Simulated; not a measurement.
TaTe4I:
```cif
data_I2Ta2Te8
_chemical_formula_sum 'Ta2 Te8 I2'
_space_group_name_H-M_alt 'P 1'
_space_group_IT_number 1
_cell_length_a 6.74546
_cell_length_b 8.65955
_cell_length_c 7.97260
_cell_angle_alpha 112.827
_cell_angle_beta 100.966
_cell_angle_gamma 102.471
loop_
_space_group_symop_operation_xyz
  'x, y, z'
loop_
_atom_site_label
_atom_site_type_symbol
_atom_site_fract_x
_atom_site_fract_y
_atom_site_fract_z
_atom_site_occupancy
Ta1 Ta 0.24950 0.99908 0.00110 1
Ta2 Ta 0.75050 0.00092 0.99890 1
Te1 Te 0.88020 0.82888 0.67307 1
Te2 Te 0.11980 0.17112 0.32693 1
Te3 Te 0.96999 0.79728 0.12392 1
Te4 Te 0.03001 0.20272 0.87608 1
Te5 Te 0.61604 0.30557 0.14353 1
Te6 Te 0.38396 0.69443 0.85647 1
Te7 Te 0.46220 0.07458 0.75044 1
Te8 Te 0.53780 0.92542 0.24956 1
I1 I 0.75146 0.42827 0.59959 1
I2 I 0.24854 0.57173 0.40041 1
```

This is the r²SCAN+D4-relaxed structure.

Problem. All from r²SCAN+D4 in a plane-wave PAW code, unless another level is named. Predict the Bader charges.

Solution. Ta +1.35, Te -0.31 to -0.16, I -0.42 e.

Space group P-1. The first step of the workflow began from a Materials Project structure, measured or hypothetical; the Crystallography Open Database copy checked does not list it. Entries of such low symmetry are often ordered models of mixed-site phases. Its standing as an ambient phase is unchecked. Symmetry was held in the r²SCAN+D4 relaxation; whether a distortion lowers the energy is not shown. No spin polarisation was allowed. Scalar-relativistic: spin–orbit coupling is off unless named, which matters more the heavier the elements.

Potentials: the later of the program's two PAW sets.
